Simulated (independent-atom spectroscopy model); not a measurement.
Calculated for a thin film: kinematic factor at the mean atomic weight, Rutherford cross section in the laboratory frame with L'Ecuyer screening, area = atoms × cross section. Energy loss, isotope splitting and nuclear resonances are left out, resolution is ideal, and atoms about as light as the ion give no peak. Conditions: 2 MeV ⁷Li ions, scattering angle 165°.

Question: Which composition gives this spectrum?

```csv
energy (keV),relative intensity
1250,100.0
1644,28.4
1696,37.7
```

In this model the signal per atom, relative to the largest, is 0.156 for the peak at 1250, 0.754 for the peak at 1644, 1.00 for the peak at 1696.

A. Pr₂ErCo₁₆
B. Pr₂Er₂Co₁₇
C. Pr₂Er₃Co₁₅
D. PrErCo₁₇

Answer: D. Assignments: 1250 Co, 1644 Pr, 1696 Er. Intensity over signal per atom gives Co 100.0/0.156 ≈ 640, Pr 28.4/0.754 ≈ 38, Er 37.7/1.00 ≈ 38, in the ratio 17 : 1 : 1.
